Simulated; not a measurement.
The relaxed structure here is a generated cell of TaAs: the first start was made by placing the elements on the sites of a structure type, and the end was not matched to a known phase here, so it may be hypothetical. Known forms of TaAs include space group No. 109.

A relaxed structure of TaAs. Computed with PBE (plane waves to 420 eV, PAW, scalar-relativistic).

```xyz
8
Lattice="5.1992 0.0000 0.0000 0.0000 5.1992 0.0000 0.0000 0.0000 5.2248" Properties=species:S:1:pos:R:3 pbc="T T T"
Ta     1.8432     3.3559     1.3062
Ta     3.3559     1.8432     3.9186
Ta     0.7563     0.7563     0.0000
Ta     4.4428     4.4428     2.6124
As     1.1289     1.1289     2.6124
As     4.0702     4.0702     0.0000
As     1.4706     3.7285     3.9186
As     3.7285     1.4706     1.3062
```

Find the space group and the Wyckoff positions (tolerance 0.01 Å).

Space group P4₁2₁2 (No. 92); a = b = 5.199 Å, c = 5.225 Å, α = β = γ = 90.00°

```
atom  site  symmetry       x       y       z
----  ----  --------  ------  ------  ------
Ta      4a       ..2  0.1455  0.1455  0.0000
As      4a       ..2  0.2171  0.2171  0.5000
```

Give the shortest distances between elements (the closest pairs, up to four, under 3.6 Å).

As–Ta 2.67 Å; As–As 2.93 Å; Ta–Ta 3.11 Å.

* **Volume per atom**: 17.65 Å³
* **Band gap**: zero (metallic)
* **Density of states at the Fermi level**: about 0.42 states/eV/atom (0.05 eV Fermi–Dirac broadening, 9×9×9 k-mesh)

No spin polarisation in the result.

The run could not lose the symmetry of its start, so the end can be a saddle point.

It was reached from a disturbed copy of a Fd-3m (No. 227) cell (AFLOW prototype AB_cF16_227_a_b (B32, as in NaTl)), against which it lies -0.24 eV/atom.
